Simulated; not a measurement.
**Pa2C in the antiCdI2 structure**

Level of theory: DFT, PBE, scalar-relativistic, collinear spin; plane waves to 420 eV with PAW datasets, 12×12×6 k-mesh, Gaussian smearing of 0.05 eV. The datasets are the program's generated set soft_2.

```
Pa C
1.0
     3.39009    0.00000    0.00000
    -1.69504    2.93590    0.00000
     0.00000    0.00000    6.02873
Pa C
2 1
Direct
  0.33333 0.66667 0.24210
  0.66667 0.33333 0.75790
  0.00000 0.00000 0.00000
```

The cell came from substitution into a structure type; whether the compound takes it is for experiment to say.

Magnetic state: non-magnetic, site spin moments none.

The cell above was scaled in volume, and shape and atoms were relaxed at each volume within its symmetry. Energies are counted from the cell above.

```csv
V (Å³/atom),ΔE (meV/atom),P (GPa)
18.90,17.6,5.1
19.20,9.4,3.7
19.60,?,?
20.00,0.0,0.0
20.40,2.1,-1.7
20.80,7.9,-3.1
21.40,22.6,-4.8
22.00,43.3,-6.1
```

(1) Fill in the withheld row.

(2) What do the points give for the equilibrium volume, the bulk modulus and its pressure derivative (third-order Birch–Murnaghan)?

Answers:

(1) ΔE (meV/atom): 2.3, P (GPa): 1.8.

(2) V0 = 20.00 Å³/atom, B0 = 84 GPa, B0′ isn't fixed: the energies give 5.0, and a fit of the pressures differs by over 0.35.

B0·V0 = 83.6 GPa × 20.00 Å³ = 10.44 eV/atom sets the scale: near the minimum ΔE ≈ ½ B0 V0 x², with x = V/V0 − 1, and a pressure of 0.8 GPa squeezes the volume by about 1 %. At the ends of the curve: x = −5.5 % predicts 15.8 meV/atom and the run gives 17.6; x = +10.0 % predicts 52.2 meV/atom and the run gives 43.3. The lopsidedness is anharmonic: atoms resist being pushed together more than being pulled apart.

Scalar-relativistic only: spin–orbit splittings of the heavy atoms' levels are missing. The run wasn't fully tested for a lower electronic state. The run is a metal.

Run times: 8 of the runs behind this (inputs of 3 atoms) took 39 to 70 s of wall time each (median 56 s), on 2 threads (processor not recorded). The program was a development build.
